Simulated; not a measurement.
According to PBE in a plane-wave PAW code, HfSiO4 in the tetragonal phase (I4_1/amd; Hf on 4a, Si on 4b, O on 16h) relaxes to a = 6.645 Å, c = 6.014 Å. Si has 4 nearest neighbours from 1.64 Å (tetrahedral). Its formation energy from the elements is -3.12 eV/atom, with no fitted shifts.

It is gapped at this level: 5.31 eV (indirect). Gap from PBE with spin–orbit coupling: 5.30 eV. Electrons at the band edge weigh 1.3, 6.8, 21 mₑ (principal values). The hole mass is 1.7, 1.7, 9.5 mₑ (principal values).

The bulk modulus is 207 GPa.

Symmetry was held in the PBE relaxation. The run is not spin-polarised. The references are the lowest solids computed at this level, not always the standard phases (solids in place of the gases). Scalar-relativistic: spin–orbit coupling is off unless named, which matters more the heavier the elements.

Potentials: the later of the program's two PAW sets.
